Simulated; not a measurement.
HfO$_{2}$ (rutile)

```xyz
6
Lattice="4.7889 0.0000 0.0000 0.0000 4.7889 0.0000 0.0000 0.0000 3.1858" Properties=species:S:1:pos:R:3 pbc="T T T"
Hf     0.0000     0.0000     0.0000
Hf     2.3945     2.3945     1.5929
O      0.9344     3.8546     1.5929
O      3.8546     0.9344     1.5929
O      3.3288     3.3288     0.0000
O      1.4601     1.4601     0.0000
```

The slice is a (010) plane (indices of the conventional cell) through the point (0.695, 0.695, 0.000) (fractional), spanned by u = [001] and v = [100] in vectors of this cell: u (3.19 Å) and v (4.79 Å, at 90° to u). It covers one period; positions are fractions (u, v).

All values below come from LDA (plane waves to 420 eV, PAW, scalar-relativistic). k mesh 7×7×10. Inside the PAW spheres the values are not all-electron values, and peaks at nuclei hang on which shells count as valence. HfO2 is run without spin polarisation. HfO2 was relaxed with its symmetry unable to fall. Spin-orbit coupling is left out, though Hf is heavy. This structure of HfO2 comes from the Materials Project and wasn't matched to a measured cell, so whether it has been observed is unchecked; the measured ambient cells at hand have space group No. 14 or 225.

Three fields on this plane, each scaled to ten steps between its own extremes (0 low, 9 high; the total valence density on a logarithmic scale, the potential cut 8 eV below its top; x marks points blanked near nuclei; v = 0 in the bottom row):

Map A
```
|xxxx755557xxx|
|xxxx767767xxx|
|xxx76899867xx|
|7655689986556|
|3334589985433|
|1123578875321|
|002468xx86420|
|00257xxxx7520|
|0035xxxxxx530|
|0136xxxxxx631|
|0135xxxxxx531|
|00247xxxx7420|
|011356xx65311|
|2112234432211|
|4332111111233|
|7653100001356|
|xxx53100135xx|
|xxxx520025xxx|
|xxxx631136xxx|
|xxxx743347xxx|
```

Map B
```
|xxxx100001xxx|
|xxxx000000xxx|
|xxx10000001xx|
|6641000000146|
|7751000000157|
|8763000000367|
|876520xx02567|
|88764xxxx4678|
|8887xxxxxx788|
|7787xxxxxx787|
|6778xxxxxx877|
|56787xxxx7876|
|556888xx88865|
|5567999999765|
|5678999999876|
|5678999999876|
|xxx88888888xx|
|xxxx877778xxx|
|xxxx665566xxx|
|xxxx431134xxx|
```

Map C
```
|xxxx410014xxx|
|xxxx211112xxx|
|xxx31233213xx|
|9841124421148|
|4310012210013|
|0000012210000|
|000134xx43100|
|00158xxxx8510|
|0037xxxxxx730|
|0038xxxxxx830|
|0038xxxxxx830|
|00169xxxx9610|
|000269xx96200|
|0000246642000|
|3210001100012|
|9862000000268|
|xxx73000037xx|
|xxxx720027xxx|
|xxxx820028xxx|
|xxxx710017xxx|
```

Assign the maps to these fields: electron localisation function (ELF); valence electron density; electrostatic potential energy of an electron, from the cell's mean.

A is the valence electron density; B is the electrostatic potential energy of an electron, from the cell's mean; C is the electron localisation function (ELF).
